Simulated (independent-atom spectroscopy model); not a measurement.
## Data sheet for BaGaBO₃F₂ from an independent-atom model

Density 4.825 g/cm³ (from a DFT-relaxed cell); formula mass 304 g/mol; mass fractions Ba 45.2 %, Ga 22.9 %, B 3.6 %, O 15.8 %, F 12.5 %.

**Photoelectron survey.** Simulated without chemical shifts from Dirac-Slater cross sections, dipole angular factors and TPP-2M paths; analyser transmission is flat. The TPP-2M gap parameter is set to 0, which shortens the paths if the solid is an insulator. At this photon energy non-dipole terms are ignored and TPP-2M is extrapolated. Listed are full shells bound by more than 14 eV, with kinetic energy above 150 eV and area above 1 % of the strongest (a doublet is listed only if both partners pass the cuts on binding and kinetic energy, and then whole if its stronger partner passes 1 %); Auger lines and the 2s levels of N, O and F are left out, and shallow levels are bands in real solids.

Conditions: photon energy 2984.3 eV, 54.7° between source and analyser.

```csv
binding energy (eV),assignment,relative intensity
14.8,Ba 5p3/2,3.8
17.0,Ba 5p1/2,2.1
18.7,Ga 3d,3.3
30.3,Ba 5s,2.3
89.9,Ba 4d5/2,19.6
92.6,Ba 4d3/2,13.9
100.0,Ga 3p3/2,13.3
103.5,Ga 3p1/2,7.1
159.5,Ga 3s,10.8
178.6,Ba 4p3/2,25.4
188.0,B 1s,2.2
192.0,Ba 4p1/2,13.4
253.5,Ba 4s,11.9
532.0,O 1s,39.9
685.4,F 1s,40.0
780.5,Ba 3d5/2,100.0
795.7,Ba 3d3/2,70.3
1063.0,Ba 3p3/2,91.6
1116.4,Ga 2p3/2,82.9
1137.0,Ba 3p1/2,45.9
1143.2,Ga 2p1/2,43.4
1293.0,Ba 3s,32.8
1299.0,Ga 2s,45.0
```

**Electron mean free paths.** Computed with TPP-2M (inelastic) and free-atom Dirac partial waves (elastic, transport); the effective attenuation length for overlayers is L = λ(1 − 0.738 ω) with albedo ω = λ/(λ + λ_tr). The TPP-2M gap parameter is set to 0, which shortens the paths if the solid is an insulator. Both formulas are extrapolated above 2 keV.

TPP-2M valence count per formula unit: 40; free-electron plasmon energy 23.0 eV.

```csv
energy (eV),inelastic λ (nm),elastic (nm),transport (nm),albedo,attenuation length (nm)
100,0.507,0.328,0.806,0.386,0.362
200,0.671,0.470,1.40,0.324,0.511
1400,2.55,1.45,12.2,0.173,2.23
5000,7.15,3.43,75.8,0.086,6.70
7340,9.87,4.51,137,0.067,9.38
8000,10.6,4.80,157,0.063,10.1
8390,11.0,4.96,169,0.062,10.5
10000,12.8,5.62,221,0.055,12.3
```

**Photon attenuation.** Computed as the mass-weighted sum of elemental attenuation coefficients from the Elam tables.

| hν (keV) | μ/ρ (cm²/g) | half-value layer (mm) | photo (%) | coherent (%) | incoherent (%) |
| --- | --- | --- | --- | --- | --- |
| 2.86 | 753.7 | 0.00191 | 99.4 | 0.6 | 0.0 |
| 3.51 | 445.3 | 0.00323 | 99.1 | 0.9 | 0.0 |
| 10 | 93.93 | 0.0153 | 98.0 | 1.9 | 0.1 |
| 16.6 | 37.27 | 0.0385 | 97.0 | 2.7 | 0.3 |
| 17.48 | 32.44 | 0.0443 | 96.8 | 2.9 | 0.3 |
| 20 | 22.58 | 0.0636 | 96.0 | 3.5 | 0.5 |
| 30 | 7.539 | 0.191 | 92.4 | 6.1 | 1.6 |
| 122.1 | 0.7147 | 2.01 | 77.2 | 6.3 | 16.5 |
| 200 | 0.2583 | 5.56 | 52.3 | 7.2 | 40.5 |
| 356 | 0.1204 | 11.9 | 22.7 | 5.2 | 72.1 |
